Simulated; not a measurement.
**Is this Mg7Se stable against decomposition?**

The calculation used DFT PBE, scalar-relativistic, plane waves, PAW. All cells share a 420 eV cutoff and Γ-centred k meshes spaced about 0.3 Å⁻¹ or finer (0.25 for metals, 2π included). No spin polarisation.

Energies over the elements count from the elements' standard structures at the same level, with no fitted energy shifts.

All energies are static (0 K, no zero-point motion). The reference form of Se is held partly by dispersion forces, which this level lacks.

The competitors are the elements and 2 reference phases of this chemical system (from databases or known types: MgSe, MgSe2), relaxed at the same level; other known phases may be missing.

The candidate was reached from: Zn7Mo type (Fm-3m).

```
Mg Se
1.0
     0.00000    4.46937    4.46937
     4.46937    0.00000    4.46937
     4.46937    4.46937    0.00000
Mg Se
7 1
Direct
  0.00000 0.00000 0.50000
  0.50000 0.00000 0.50000
  0.00000 0.50000 0.50000
  0.50000 0.50000 0.00000
  0.00000 0.50000 0.00000
  0.50000 0.00000 0.00000
  0.50000 0.50000 0.50000
  0.00000 0.00000 0.00000
```

Question: Is it stable, and against what?

Answer: Not stable. Its formation energy is -0.158 eV/atom. The lowest competing mixture at this composition is this:

| phase | space group | source | share of atoms | ΔE_f (eV/atom) |
| --- | --- | --- | --- | --- |
| Mg | - | element | 0.7500 | -0.0019 |
| MgSe | P6_3mc (No. 186) | Materials Project | 0.2500 | -1.261 |

The lowest database cell of Mg (-0.0019) lies slightly below the reference, hence the non-zero entry.

The mixture lies at -0.317 eV/atom, and the candidate lies 159 meV/atom above it (158 meV/atom from unrounded values). It is metastable at best. Phonons aren't part of this comparison.
